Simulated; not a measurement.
A run. Input:

Input:
```yaml
crystal:
  lattice:
    - [4.7040115568, 0.0, 0.0]
    - [0.0, 6.0129261376, 0.0]
    - [0.0, 0.0, 5.1765468753]
  atoms:
    - { symbol: Mo, position: [0.2463628092, 0.876963935, 0.079613524] }
    - { symbol: Mo, position: [0.7536371908, 0.123036065, 0.920386476] }
    - { symbol: Mo, position: [0.2536371908, 0.623036065, 0.579613524] }
    - { symbol: Mo, position: [0.7463628092, 0.376963935, 0.420386476] }
    - { symbol: Mo, position: [0.7463628092, 0.623036065, 0.920386476] }
    - { symbol: Mo, position: [0.2536371908, 0.376963935, 0.079613524] }
    - { symbol: Mo, position: [0.7536371908, 0.876963935, 0.420386476] }
    - { symbol: Mo, position: [0.2463628092, 0.123036065, 0.579613524] }
    - { symbol: C, position: [0.5, 0.8773890312, 0.75] }
    - { symbol: C, position: [0.5, 0.1226109688, 0.25] }
    - { symbol: C, position: [0.0, 0.6226109688, 0.25] }
    - { symbol: C, position: [0.0, 0.3773890312, 0.75] }
kpoints:
  mp_grid: { grid: [9, 7, 8] }
basis: { xc_grid: 2 }
hamiltonian:
  xc: pbesol
  pseudopotentials: { paw: { folder: ./paw }, kind: paw }
scf:
  occupations: { method: gaussian, width: 0.05 }
relax:
  f_tol: 0.002
  max_steps: 60
  cell: { stress_tol: 0.015 }
output: { eigenvalues: true }
```

Output (shortened):

```
Pseudopotential: Mo, paw, valence charge 14
Pseudopotential: C, paw, valence charge 4
Functional definition: PBEsol
Crystal: 12 atoms, lattice volume = 146.418 Å³
Basis set: ecut = 420 eV, 2843 PW (Γ), exchange–correlation on 64×90×72 points (8 copies of the dense FFT grid, shifted against one another)
Bands: 77, of which v1, the nominal top of the filled ones, is band 64 counted from 1 (63 counted from 0)
Symmetry: 8 space group operations
Space group: Pbcn (ITA 60), of the structure as read, at distance tolerance 5.3e-5 Å
k-points: 100 of 504
SCF 1 converged in 8 iterations: F = -40169.127029 eV  dr2 = 5.50e-9
relax step   1: F+E_penalty+E_count = -40169.12702926 eV  Δ(F+E_penalty+E_count) = +0.000e0 eV  max|allowed force component| = 5.290e-2 eV/Å  Δτ_max = 0.0000 Å  P = -0.037 GPa  Ω = 146.418 Å³  (8 SCF iters, dr2 threshold 1.00e-7 eV, accepted)
Crystal: 12 atoms, lattice volume = 146.264 Å³
SCF 2 converged in 6 iterations: F = -40169.129563 eV  dr2 = 3.27e-10
relax step   2: F+E_penalty+E_count = -40169.12956280 eV  Δ(F+E_penalty+E_count) = -2.534e-3 eV  max|allowed force component| = 2.945e-2 eV/Å  Δτ_max = 0.0082 Å  P = +0.184 GPa  Ω = 146.264 Å³  energy of the carried Pulay correction = +9.939e-5 eV  (6 SCF …
Crystal: 12 atoms, lattice volume = 146.346 Å³
SCF 3 converged in 6 iterations: F = -40169.130059 eV  dr2 = 2.08e-10
relax step   3: F+E_penalty+E_count = -40169.13005875 eV  Δ(F+E_penalty+E_count) = -4.960e-4 eV  max|allowed force component| = 8.211e-3 eV/Å  Δτ_max = 0.0024 Å  P = -0.051 GPa  Ω = 146.346 Å³  energy of the carried Pulay correction = +4.617e-5 eV  (6 SCF …
Crystal: 12 atoms, lattice volume = 146.331 Å³
SCF 4 converged in 6 iterations: F = -40169.130105 eV  dr2 = 1.19e-11
relax step   4: F+E_penalty+E_count = -40169.13010488 eV  Δ(F+E_penalty+E_count) = -4.613e-5 eV  max|allowed force component| = 1.571e-3 eV/Å  Δτ_max = 0.0007 Å  P = -0.004 GPa  Ω = 146.331 Å³  energy of the carried Pulay correction = +5.568e-5 eV  (6 SCF …
Crystal: 12 atoms, lattice volume = 146.331 Å³
SCF 5 converged in 8 iterations: F = -40169.130050 eV  dr2 = 5.13e-16
relax step   5: F+E_penalty+E_count = -40169.13005039 eV  Δ(F+E_penalty+E_count) = +5.449e-5 eV  max|allowed force component| = 1.568e-3 eV/Å  Δτ_max = 0.0000 Å  P = -0.004 GPa  Ω = 146.331 Å³  stress off target by 1.29e-2 GPa  SCF on the basis re-selected at …
SCF converged after 8 iterations
Stability not checked: this state was not tested for a lower state beside it, because too few of the mixer's solves of this state at the end of the SCF gave a …
Free energy (F): -40169.130050 eV
Harris-Foulkes:  -40169.130050 eV  (|F-HF|=0.00e0)
Internal energy: -40169.121595 eV  (E = F + TS)
E sigma→0 (E₀):  -40169.125823 eV
Entropy (-TS):   -0.008456 eV (-0.705 meV/atom)
Fermi energy:    20.131353 eV
--- Per-component energies (eV) ---
  E_band       = -402.434382
  E_kinetic    = 3732.755240
  E_local      = -6609.957410  (includes V_loc(G=0)·N_el)
  E_nonlocal   = 1290.708504
  E_hartree    = 2245.520236
  E_xc         = -1594.545915
  E_vxc        = -1992.955955  (∫ρ·V_xc dr)
  E_paw        = -25616.164565  (= ΣΔE_a)
  E_vpaw       = -1314.025720  (= ΣTr[D̂ρ^β])
  E_aug_tail   = 0.000487  (compensation charges beyond the density's cutoff)
  E_ewald      = -13619.196973
  E_core_change = 1.758801  (= ΣΔE_core)
  E_smearing   = -0.008456  (= −TS)
  E_closure    = 0.000000  (closes the sum)
  Σ components = -40169.130050   (vs F -40169.130050, Δ=0.00e0)
--- Forces (eV/Å), atoms counted from 1 ---
  atom   1  Mo    -0.00018887     0.00017461     0.00156836
  atom   2  Mo     0.00018887    -0.00017461    -0.00156836
  atom   3  Mo     0.00018887    -0.00017461     0.00156836
  atom   4  Mo    -0.00018887     0.00017461    -0.00156836
  atom   5  Mo    -0.00018887    -0.00017461    -0.00156836
  atom   6  Mo     0.00018887     0.00017461     0.00156836
  atom   7  Mo     0.00018887     0.00017461    -0.00156836
  atom   8  Mo    -0.00018887    -0.00017461     0.00156836
  atom   9  C      0.00000000     0.00089145     0.00000000
  atom  10  C      0.00000000    -0.00089145     0.00000000
  atom  11  C      0.00000000    -0.00089145     0.00000000
  atom  12  C      0.00000000     0.00089145     0.00000000
  max |Σ_I F_I| component: 7.43e-18 eV/Å
--- Stress (GPa, compression-positive) ---
        0.008012       0.000000       0.000000
        0.000000      -0.008449       0.000000
        0.000000       0.000000      -0.012938
  P = ⅓ Tr σ = -0.0045 GPa (-0.045 kbar)
--- Band table (eV; the first three rows and the last of 100) ---
  k-point 0: bands = ["-41.2170", "-41.0877", "-41.0837", "-41.0722", "-41.0524", "-41.0301", "-41.0273", "-41.0211", "-15.9852", "-15.7750", "-15.6021", "-15.5958", "-15.5375", "-15.5196", "-15.4748", "-15.4098", "-15.3791", "-15.3440", "-15.2701", …
  k-point 1: bands = ["-41.2126", "-41.0902", "-41.0871", "-41.0728", "-41.0506", "-41.0299", "-41.0274", "-41.0209", "-15.9767", "-15.7508", "-15.6696", "-15.5467", "-15.5167", "-15.5164", "-15.5024", "-15.4128", "-15.3949", "-15.3803", "-15.2671", …
  k-point 2: bands = ["-41.1998", "-41.1074", "-41.0854", "-41.0745", "-41.0456", "-41.0296", "-41.0276", "-41.0216", "-15.9524", "-15.7427", "-15.6833", "-15.5406", "-15.5290", "-15.5096", "-15.4599", "-15.4584", "-15.4527", "-15.3801", "-15.2429", …
  k-point 99: bands = ["-41.0882", "-41.0882", "-41.0787", "-41.0787", "-41.0684", "-41.0684", "-41.0614", "-41.0614", "-15.7713", "-15.7713", "-15.7281", "-15.7281", "-15.5017", "-15.5017", "-15.4701", "-15.4701", "-15.2687", "-15.2687", "-15.2563", …
--- Relaxed structure (4 steps of the walk, 4 accepted, 1 SCFs on fresh bases) ---
  F+E_penalty+E_count = -40169.13005039 eV   max|allowed force component| = 1.568e-3 eV/Å   (the final SCF, on the basis selected at the relaxed cell)
  cell:  # Å, volume = 146.3314 Å³
    - [4.707726377837698, 0.0, -2.3883593512873502e-19]
    - [0.0, 6.0038804623031945, 0.0]
    - [-2.628278861077156e-19, 0.0, 5.1771935730612695]
  atoms:
    - { symbol: Mo, position: [0.2452397412691362, 0.8781613188541696, 0.0798029541855285] }
    - { symbol: Mo, position: [0.7547602587308639, 0.12183868114583069, 0.9201970458144717] }
    - { symbol: Mo, position: [0.2547602587308639, 0.6218386811458306, 0.5798029541855285] }
    - { symbol: Mo, position: [0.7452397412691362, 0.37816131885416937, 0.42019704581447154] }
    - { symbol: Mo, position: [0.7452397412691362, 0.6218386811458306, 0.9201970458144717] }
    - { symbol: Mo, position: [0.2547602587308639, 0.37816131885416937, 0.0798029541855285] }
    - { symbol: Mo, position: [0.7547602587308639, 0.8781613188541696, 0.42019704581447154] }
    - { symbol: Mo, position: [0.2452397412691362, 0.12183868114583069, 0.5798029541855285] }
    - { symbol: C, position: [0.5, 0.876910443625522, 0.7500000000000001] }
    - { symbol: C, position: [0.5, 0.12308955637447815, 0.25] }
    - { symbol: C, position: [0.0, 0.6230895563744782, 0.25] }
    - { symbol: C, position: [0.0, 0.3769104436255219, 0.7500000000000001] }
```

Cost: very roughly 7 core-minutes on shared cores.

The workflow started from a Materials Project entry (that database holds measured and hypothetical structures alike); the Crystallography Open Database files this formula in space group No. 60, but the cells were not matched. Its standing as an ambient phase is unchecked. Symmetry was held in the PBEsol relaxation; whether a distortion lowers the energy is not shown. The run is not spin-polarised. Spin–orbit coupling is left out wherever it is not named.

Potentials: the earlier of the program's two PAW sets. The files were generated under PBE; for other functionals the program regenerates the frozen cores, and for LDA and PBEsol the local potential too.

The program is a plane-wave DFT code.
